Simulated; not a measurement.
From formation energies to a reaction energy: Be2B3

These are results of an electronic-structure code, DFT PBE, scalar-relativistic, plane waves, PAW, not measurements. All cells share a 420 eV cutoff and Γ-centred k meshes spaced at most about 0.3 Å⁻¹ (about 0.25 or finer for metals, 2π included). No spin polarisation.

Formation energies are uncorrected and refer to the elements' standard structures at the same level.

These are static total energies at zero pressure.

A trial structure of Be2B3 (reached from: a relaxed cell, shaken at random and relaxed again; relaxed: space group Pmm2 (No. 25), a = 2.970 Å, b = 5.875 Å, c = 4.278 Å) has a formation energy of 0.303 eV/atom. It holds B–B nets (shortest 1.72 Å). At its composition the lowest mixture among the elements and 3 reference phases computed alike (others may be missing) consists of these:

```json
{"phase": "B (solid)", "source": "element", "ΔE_f (eV/atom)": "0.000"}
{"phase": "Be4B (P4/nmm)", "source": "COD", "ΔE_f (eV/atom)": "-0.016"}
```

Task: Write the balanced decomposition and find its energy per atom, per formula unit and per mole of formula units.

Result: Balancing Be and B gives 2 Be2B3 → 5 B + Be4B. The left side holds 10 atoms, and the products take 5/10 (B) and 5/10 (Be4B) of them. The mixture therefore lies at 5/10 × (0.000) + 5/10 × (-0.016) = -0.008 eV/atom. The reaction energy is -0.008 − (0.303) = -0.311 eV/atom. Times 5 atoms that is -1.555 eV per Be2B3, and times 96.485 it is -150 kJ per mole of Be2B3. Decomposition is downhill, so the trial structure is unstable against this mixture.
